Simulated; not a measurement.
B₆As:
```cif
data_As6B36
_chemical_formula_sum 'B36 As6'
_space_group_name_H-M_alt 'R-3m :H'
_space_group_IT_number 166
_space_group_name_Hall '-R 3 2"'
_cell_length_a 6.13212
_cell_length_b 6.13212
_cell_length_c 11.89678
_cell_angle_alpha 90.000
_cell_angle_beta 90.000
_cell_angle_gamma 120.000
loop_
_atom_site_label
_atom_site_type_symbol
_atom_site_symmetry_multiplicity
_atom_site_Wyckoff_symbol
_atom_site_fract_x
_atom_site_fract_y
_atom_site_fract_z
_atom_site_occupancy
B1 B 18 h 0.20658 0.10329 0.11837 1
B2 B 18 h 0.15033 0.30067 0.02792 1
As1 As 6 c 0.00000 0.00000 0.39964 1
```
(The calculation used a cell of 14 atoms; values per cell refer to that cell.)

Relaxed at zero pressure with r²SCAN in a plane-wave PAW code.

Q: The volume is lowered by 6 % and shape and atoms relax at that volume. What pressure results, and how do the axes share the change?

A: 13.2 GPa; a -1.8 %, b -1.8 %, c -2.5 %; the energy rises by 22 meV/atom.

Q: The gap sampled on the k-mesh is 2.88 eV before. And after?

A: 2.95 eV.

Q: Give the new structure.

A: 
Space group R-3m, hexagonal axes (No. 166); a = b = 6.020 Å, c = 11.602 Å, α = β = 90.00°, γ = 120.00°

| atom | site | symmetry | x | y | z |
|---|---|---|---|---|---|
| B | 18h | .m | 0.2058 | 0.1029 | 0.1195 |
| B | 18h | .m | 0.1507 | 0.3015 | 0.0280 |
| As | 6c | 3m | 0.0000 | 0.0000 | 0.3991 |

The phase is kept; no other phase was compared at this pressure.

The workflow started from a Materials Project entry (that database holds measured and hypothetical structures alike); the Crystallography Open Database copy checked does not list it. Whether it is the stable phase at ambient conditions was not checked. The cell was relaxed with r²SCAN under the symmetry of its start; of distortions, only those at the zone centre were tested. Scalar-relativistic: spin–orbit coupling is off unless named, which matters more the heavier the elements.

Potentials: the later of the program's two PAW sets.
